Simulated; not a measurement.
An input:

Input:
```yaml
crystal:
  lattice:
    - [2.7102223901, 0.0, 0.0]
    - [-1.355111195, 2.3471214397, 0.0]
    - [0.0, 0.0, 2.6214884435]
  atoms:
    - { symbol: V, position: [0.6666666667, 0.3333333333, 0.0] }
    - { symbol: N, position: [0.3333333333, 0.6666666667, 0.5] }
kpoints:
  mp_grid: { grid: [17, 17, 15] }
basis: { xc_grid: 2 }
hamiltonian:
  xc: pbesol
  pseudopotentials: { kind: paw }
scf:
  occupations: { method: gaussian, width: 0.05 }
relax:
  f_tol: 0.002
  max_steps: 60
  cell: { stress_tol: 0.03 }
output: { eigenvalues: true }
```

Task: How many symmetry operations and irreducible k-points will the run report?

Result: 12 operations, 264 of 4335 k-points.

Task: With a cutoff of 420 eV, how many plane waves at Γ?

Result: 327.

It took very roughly 13 core-seconds on shared server cores.

Space group P-6m2. The workflow started from a Materials Project entry (that database holds measured and hypothetical structures alike); the Crystallography Open Database copy checked does not list it. It is not the phase usual at ambient conditions (space group No. 225). The PBEsol relaxation kept the symmetry of its start; whether a distortion lowers the energy is not shown. No spin polarisation was allowed.

Potentials: the later of the program's two PAW sets.

The program is a plane-wave DFT code.
